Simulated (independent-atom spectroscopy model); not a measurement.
## Neutron scattering length density of LaSb

Material: LaSb, density 6.334 g/cm³ (from a cell in the Crystallography Open Database). Calculated from tabulated bound coherent scattering lengths (real part) and cross sections, with absorption scaled as 1/v; nuclear scattering only.

Wavelength 2.5 Å.

| Item | Value |
| --- | --- |
| Scattering length density | 2.02 × 10⁻⁶ Å⁻² |
| Critical q | 0.0101 Å⁻¹ |
| Absorption coefficient | 0.282 cm⁻¹ |
| Incoherent coefficient | 0.0165 cm⁻¹ |
| N × coherent cross section (no crystal structure) | 0.182 cm⁻¹ |
| 1/e length, absorption and incoherent | 33.5 mm |
| X-ray scattering length density at Cu Kα (rₑNΣf₁, Henke) | 44.0 × 10⁻⁶ Å⁻² |
